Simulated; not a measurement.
SiGe:
```cif
data_Ge2Si2
_chemical_formula_sum 'Si2 Ge2'
_space_group_name_H-M_alt 'P 1'
_space_group_IT_number 1
_cell_length_a 6.78079
_cell_length_b 6.78079
_cell_length_c 6.78079
_cell_angle_alpha 33.611
_cell_angle_beta 33.611
_cell_angle_gamma 33.611
loop_
_space_group_symop_operation_xyz
  'x, y, z'
loop_
_atom_site_label
_atom_site_type_symbol
_atom_site_fract_x
_atom_site_fract_y
_atom_site_fract_z
_atom_site_occupancy
Si1 Si 0.93885 0.93885 0.93885 1
Si2 Si 0.06115 0.06115 0.06115 1
Ge1 Ge 0.43593 0.43593 0.43593 1
Ge2 Ge 0.56407 0.56407 0.56407 1
```

Relaxed with PBEsol.

Problem. Which orbitals make up the states near the band edges in DFT-PBEsol with PAW potentials?

Solution. Top 1 eV of the valence band: Ge 4p 51 %, Si 3p 45 %. Bottom 1 eV of the conduction band: Si 3p 30 %, Ge 4p 29 %, Ge 4s 18 %, Si 3s 9 %, outside the projected shells 13 %. Projections are on Löwdin-orthogonalised atomic valence shells; empty p or d shells of many metals are not among them.

Problem. Tabulate the density of states.

Solution. States/eV per cell of 4 atoms, in 0.25 eV bins, energy from the valence-band maximum.

| E (eV) | total | Si 3p | Ge 4p | Si 3s |
|---|---|---|---|---|
| -7.85 | 1.10 | 0.25 | 0.17 | 0.24 |
| -7.60 | 1.16 | 0.27 | 0.20 | 0.26 |
| -7.35 | 1.36 | 0.33 | 0.27 | 0.30 |
| -7.10 | 1.35 | 0.35 | 0.36 | 0.35 |
| -6.85 | 1.66 | 0.36 | 0.52 | 0.55 |
| -6.60 | 1.47 | 0.32 | 0.45 | 0.49 |
| -6.35 | 1.21 | 0.27 | 0.35 | 0.38 |
| -6.10 | 0.92 | 0.22 | 0.26 | 0.27 |
| -5.85 | 0.78 | 0.19 | 0.22 | 0.21 |
| -5.60 | 0.66 | 0.17 | 0.18 | 0.17 |
| -5.35 | 0.57 | 0.15 | 0.16 | 0.14 |
| -5.10 | 0.50 | 0.14 | 0.14 | 0.12 |
| -4.85 | 0.44 | 0.13 | 0.12 | 0.10 |
| -4.60 | 0.35 | 0.10 | 0.11 | 0.07 |
| -4.35 | 1.17 | 0.49 | 0.53 | 0.08 |
| -4.10 | 2.52 | 1.13 | 1.16 | 0.12 |
| -3.85 | 2.18 | 0.96 | 0.99 | 0.13 |
| -3.60 | 2.04 | 0.91 | 0.92 | 0.11 |
| -3.35 | 2.23 | 1.02 | 1.01 | 0.11 |
| -3.10 | 2.65 | 1.26 | 1.20 | 0.10 |
| -2.85 | 2.99 | 1.48 | 1.33 | 0.08 |
| -2.60 | 2.78 | 1.36 | 1.25 | 0.08 |
| -2.35 | 2.54 | 1.13 | 1.26 | 0.07 |
| -2.10 | 2.69 | 1.19 | 1.36 | 0.06 |
| -1.85 | 2.49 | 1.14 | 1.24 | 0.05 |
| -1.60 | 2.35 | 1.09 | 1.17 | 0.03 |
| -1.35 | 2.08 | 0.97 | 1.04 | 0.02 |
| -1.10 | 1.32 | 0.61 | 0.66 | 0.02 |
| -0.85 | 0.91 | 0.42 | 0.46 | 0.01 |
| -0.60 | 0.66 | 0.30 | 0.33 | 0.01 |
| -0.35 | 0.37 | 0.17 | 0.19 | 0.00 |
| -0.10 | 0.12 | 0.05 | 0.06 | 0.00 |
| 0.15 | 0.00 | 0.00 | 0.00 | 0.00 |
| 0.40 | 0.07 | 0.02 | 0.02 | 0.00 |
| 0.65 | 0.35 | 0.11 | 0.10 | 0.02 |
| 0.90 | 0.74 | 0.23 | 0.22 | 0.06 |
| 1.15 | 1.24 | 0.38 | 0.37 | 0.12 |
| 1.40 | 1.66 | 0.50 | 0.48 | 0.18 |
| 1.65 | 2.15 | 0.67 | 0.61 | 0.27 |
| 1.90 | 2.97 | 0.99 | 0.79 | 0.41 |
| 2.15 | 3.15 | 1.05 | 0.86 | 0.47 |
| 2.40 | 2.43 | 0.82 | 0.65 | 0.34 |
| 2.65 | 2.07 | 0.71 | 0.59 | 0.26 |
| 2.90 | 1.99 | 0.67 | 0.62 | 0.22 |
| 3.15 | 2.46 | 0.81 | 0.81 | 0.23 |
| 3.40 | 3.64 | 1.25 | 1.35 | 0.21 |
| 3.65 | 3.38 | 1.13 | 1.23 | 0.23 |
| 3.90 | 2.82 | 0.95 | 0.97 | 0.19 |
| 4.15 | 2.39 | 0.84 | 0.80 | 0.13 |
| 4.40 | 2.51 | 0.86 | 0.81 | 0.12 |
| 4.65 | 2.62 | 0.85 | 0.81 | 0.13 |
| 4.90 | 2.65 | 0.85 | 0.81 | 0.13 |
| 5.15 | 2.39 | 0.76 | 0.71 | 0.13 |

Space group R-3m. The start of the workflow was typed in or built on a structure type; neither database checked (COD, Materials Project) lists it. Whether it is the stable phase at ambient conditions was not checked. The cell was relaxed with PBEsol under the symmetry of its start; of distortions, only those at the zone centre were tested. Scalar-relativistic: spin–orbit coupling is off unless named, which matters more the heavier the elements.

Potentials: the earlier of the program's two PAW sets. The files were generated under PBE; for other functionals the program regenerates the frozen cores, and for LDA and PBEsol the local potential too.
